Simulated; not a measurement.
HgS:
Space group F-43m (No. 216); a = 5.8119 Å, b = 5.8119 Å, c = 5.8119 Å, α = 90.00°, β = 90.00°, γ = 90.00°

```
atom  site  symmetry       x       y       z
----  ----  --------  ------  ------  ------
Hg      4a      -43m  0.0000  0.0000  0.0000
S       4c      -43m  0.2500  0.2500  0.2500
```
(The calculation used a cell of 2 atoms; values per cell refer to that cell.)

Relaxed with LDA.

**Question.** Decompose the optical modes at the zone centre into irreducible representations, and say which are infrared and Raman allowed.

**Answer.** Point group -43m: Γ_opt = T2. Infrared: T2. Raman: T2.

**Question.** Assign frequencies (DFPT, DFT-LDA with PAW potentials).

**Answer.** T2 182 cm⁻¹.

The cell was relaxed with LDA under the symmetry of its start. As this level gives no gap, phonon frequencies hold no LO–TO term and depend on the k-mesh and smearing (Fermi–Dirac, 0.1 eV here). Scalar-relativistic: spin–orbit coupling is off unless named, which matters more the heavier the elements.

Potentials: the later of the program's two PAW sets.
